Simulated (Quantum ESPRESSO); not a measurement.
```yaml
crystal:
  lattice:
    - [4.30623, -3.84424, 0.00000]
    - [4.30623, 3.84424, 0.00000]
    - [-0.15160, 0.00000, 5.30553]
  atoms:
    - { symbol: Li, position: [0.80712, 0.19288, 0.00000] }
    - { symbol: Li, position: [0.19288, 0.80712, 0.00000] }
    - { symbol: S, position: [0.70806, 0.70806, 0.74443] }
    - { symbol: S, position: [0.29194, 0.29194, 0.25557] }
    - { symbol: O, position: [0.21432, 0.53444, 0.21068] }
    - { symbol: O, position: [0.78568, 0.46556, 0.78932] }
    - { symbol: O, position: [0.46556, 0.78568, 0.78932] }
    - { symbol: O, position: [0.53444, 0.21432, 0.21068] }
    - { symbol: O, position: [0.13062, 0.13062, 0.15837] }
    - { symbol: O, position: [0.86938, 0.86938, 0.84163] }
    - { symbol: F, position: [0.72845, 0.72845, 0.44577] }
    - { symbol: F, position: [0.27155, 0.27155, 0.55423] }
```
The cell comes from the Materials Project (a computed structure). It is LiSO3F in C2/m; whether this form has been observed was not checked. Stability against distortions was not tested. Forces on the atoms reach 0.26 eV/Å at this level.

A lattice sum over point charges, one formal value an element (Li +1, S +6, O -2, F -1), with no Sternheimer factor, costs far less than a self-consistent run. Taken along the main axis of each site's self-consistent tensor, it gives:

```csv
site,"V along that axis, point charges (a.u.)"
"S (atoms 3, 4)",0.166
"O1 (atoms 5, 6, 7, 8)",0.554
"O2 (atoms 9, 10)",0.513
"F (atoms 11, 12)",0.378
```

### Question
How do the values of a PBE PAW density (pw.x of a modified build of Quantum ESPRESSO, JTH datasets) with the all-electron reconstruction of Petrilli and co-workers compare?

### Answer
```tsv
site	Vzz, PAW (a.u.)	PAW over point charges
S	0.891	5.4
O1	1.357	2.5
O2	1.417	2.8
F	2.583	6.8
```
  Cores are frozen. Against all-electron runs on small test molecules, this scheme's |Vzz| missed by −3 % on S, −2 to +6 % on O, −6 to +4 % (−29 % in KF) on F.
